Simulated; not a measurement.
Co (fcc (Cu type)), relaxed with r²SCAN+D4 (plane waves, PAW): a = 3.5019 Å, b = 3.5019 Å, c = 3.5019 Å, α = 90.00°, β = 90.00°, γ = 90.00°.

```
Item                                                                            Value
---------------------------  --------------------------------------------------------
spin order and moments (μB)  ferromagnetic; net 1.83 per atom; largest site about 1.9
```

Problem. The same phase is relaxed and computed with r²SCAN in the same code. What are the cell and these values now?

Solution. a = 3.512 Å, b = 3.512 Å, c = 3.512 Å, α = 90.00°, β = 90.00°, γ = 90.00°.

* **spin order and moments (μB)**: ferromagnetic; net 1.84 per atom; largest site about 1.9

Spin orders computed, not proven ground states: Co, fcc (Cu type) with r²SCAN+D4 ferromagnetic; Co, fcc (Cu type) with r²SCAN ferromagnetic. Not the usual ambient phase: Co, fcc (Cu type). All cells were relaxed under the symmetry of their starts (and spin orders); stability against distortions was not tested throughout.

Potentials: the earlier of the program's two PAW sets. The files were generated under PBE; for other functionals the program regenerates the frozen cores, and for LDA and PBEsol the local potential too.

The program is a plane-wave DFT code.
